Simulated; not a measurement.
Values for one crystal, relaxed and computed with an electronic-structure code at the PBEsol level (PAW); other levels are named.

```yaml
volume_per_atom: 9.74 Å³
electronic_character: metallic (no gap)
Pressure derivative B′: 4.9
Bulk modulus (Birch–Murnaghan fit): 247 GPa
Density of states at the Fermi level: 0.40 states/eV per atom (mean over ±0.08 eV)
Formation energy from the elements (no fitted shifts): 0.41 eV/atom
Gap with spin–orbit coupling: none (metallic)
```

Q: Which compound is it?
(A) TaC, P-6m2 (Ta on 1a, C on 1d)
(B) NbP, I4_1md (Nb on 4a, P on 4a)
(C) NbC2, MoSi2 or CaC2 type
(D) Cr2C, P4/nmm (Cr on 2a, Cr on 2c, C on 2c)

A: C, NbC2, MoSi2 or CaC2 type

Space group I4/mmm (MoSi2 or CaC2 type). The start of the workflow was typed in or built on a structure type; neither database checked (COD, Materials Project) lists it. Its standing as an ambient phase is unchecked. The cell was relaxed with PBEsol under the symmetry of its start; of distortions, only those at the zone centre were tested. No spin polarisation was allowed. The volume moved by -30 % from the start of the relaxation. Its formation energy is positive at this level, so the cell may be metastable or incomplete. The references are the lowest solids computed at this level, not always the standard phases. Spin–orbit coupling is left out wherever it is not named.

Potentials: the earlier of the program's two PAW sets. The files were generated under PBE; for other functionals the program regenerates the frozen cores, and for LDA and PBEsol the local potential too.
